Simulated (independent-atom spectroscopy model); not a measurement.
## X-ray reflectivity of InP / Be / VO₂ / SrTiO₃

Simulated: specular X-ray reflectivity by Parratt recursion with Névot-Croce roughness and Henke factors; no beam divergence or background; θ is the grazing angle of incidence, not 2θ. Photon energy 8047.8 eV; layers from the top.

```csv
layer,density (g/cm³),thickness (nm),roughness of its top (nm)
InP,4.62,38.2,0.96
Be,1.61,10.5,0.59
VO₂,4.13,6.29,0.76
SrTiO₃,5.12,substrate,0.65
```

```
θ (°)  log₁₀ R
 0.07    -0.02
 0.09    -0.02
 0.11    -0.03
 0.13    -0.04
 0.15    -0.04
 0.17    -0.05
 0.19    -0.06
 0.21    -0.08
 0.23    -0.09
 0.25    -0.12
 0.27    -0.17
 0.29    -0.29
 0.31    -0.85
 0.33    -0.70
 0.35    -1.16
 0.37    -1.49
 0.39    -1.36
 0.41    -1.44
 0.43    -1.71
 0.45    -2.04
 0.47    -2.06
 0.49    -1.97
 0.51    -1.95
 0.53    -2.10
 0.55    -2.71
 0.57    -2.85
 0.59    -2.14
 0.61    -2.04
 0.63    -2.41
 0.65    -4.05
 0.67    -2.55
 0.69    -2.25
 0.71    -2.43
 0.73    -3.27
 0.75    -3.59
 0.77    -2.86
 0.79    -2.90
 0.81    -3.34
 0.83    -3.61
 0.85    -3.50
 0.87    -3.88
 0.89    -4.09
 0.91    -3.37
 0.93    -3.21
 0.95    -3.46
 0.97    -4.45
 0.99    -4.00
 1.01    -3.45
 1.03    -3.39
 1.05    -3.66
 1.07    -4.44
 1.09    -4.47
 1.11    -3.84
 1.13    -3.70
 1.15    -3.88
 1.17    -4.51
 1.19    -5.11
 1.21    -4.34
 1.23    -4.21
 1.25    -4.46
```

The reflectivity stays below one half from 0.31° on. Away from its ends the grid shows 11 minima deeper than 0.02 in log₁₀ R, and log₁₀ R is -4.5 at 1.25°.
